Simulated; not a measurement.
Formation energies at 0 K from the unnamed program at the PBE level (PAW), against the elements in the same set-up, with no fitted corrections:

```json
[
 {"phase": "Al3Ru2, I4/mmm (Al on 2a, Al on 4e, Ru on 4e)", "ΔH_f (eV/atom)": "-0.679"},
 {"phase": "Al2Ru, Fddd (Al on 16f, Ru on 8b)", "ΔH_f (eV/atom)": "-0.693"},
 {"phase": "AlRu, CsCl type", "ΔH_f (eV/atom)": "-0.636"}
]
```

**Question.** Is AlRu, CsCl type stable against these phases and the elements?

**Answer.** The lowest competing mixture is 0.83 Al3Ru2 + 0.17 Ru (fractions of atoms) at -0.566 eV/atom, so it lies 70 meV/atom below it and is stable within this set. The full set behind this holds at least three quarters of the ordered compounds of these elements in the selection from the Crystallography Open Database that was checked; others could change the result.

Standing as an ambient phase not checked: Al3Ru2, I4/mmm (Al on 2a, Al on 4e, Ru on 4e); Al2Ru, Fddd (Al on 16f, Ru on 8b). All cells were relaxed under the symmetry of their starts (and spin orders); stability against distortions was not tested throughout. Rows with no word on spin ran without spin polarisation. Scalar-relativistic: spin–orbit coupling is off unless named, which matters more the heavier the elements.

Potentials: the later of the program's two PAW sets.

Formation energies count from the lowest solids of the elements computed at the same level, not from gases.
